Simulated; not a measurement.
Computed properties of Pr$_{3}$In

Pr₃In:
```
Pr3In
1.0
    5.01658     0.00000     0.00000
    0.00000     5.01658     0.00000
    0.00000     0.00000     5.01658
Pr In
3 1
Cartesian
  0.00000   2.50829   2.50829
  2.50829   0.00000   2.50829
  2.50829   2.50829   0.00000
  0.00000   0.00000   0.00000
```
The run started spin-polarised and ended ferromagnetic.

Space group Pm-3m (No. 221), Cu3Au type; conventional cell a = 5.017 Å, b = 5.017 Å, c = 5.017 Å, α = 90.00°, β = 90.00°, γ = 90.00°.

Method: plane-wave PAW r²SCAN. Structure relaxed to zero pressure with the same functional. Other levels are named where they apply.

### Cell and energy

- Volume per atom: 31.56 Å³
- Density: 7.07 g/cm³

### Electronic structure

- Electronic character: metallic (no gap)
- Density of states at the Fermi level: 0.69 states/eV per atom (mean over ±0.08 eV)

### Magnetism

Magnetic order: ferromagnetic
Net moment: 2.11 μB per atom

The workflow started from a Materials Project entry (that database holds measured and hypothetical structures alike); the Crystallography Open Database files this formula in space group No. 221, but the cells were not matched. Whether it is the stable phase at ambient conditions was not checked. The cell was relaxed with r²SCAN under the symmetry of its start; whether a distortion lowers the energy is not shown. Magnetic state: ferromagnetic, the only order run, not a proven ground state. Caveat: open 4f shells can settle in a state that is not the lowest. Other orbital occupations within this spin state were not tried. No Hubbard U is applied. Spin–orbit coupling is left out wherever it is not named.

Potentials: the later of the program's two PAW sets.
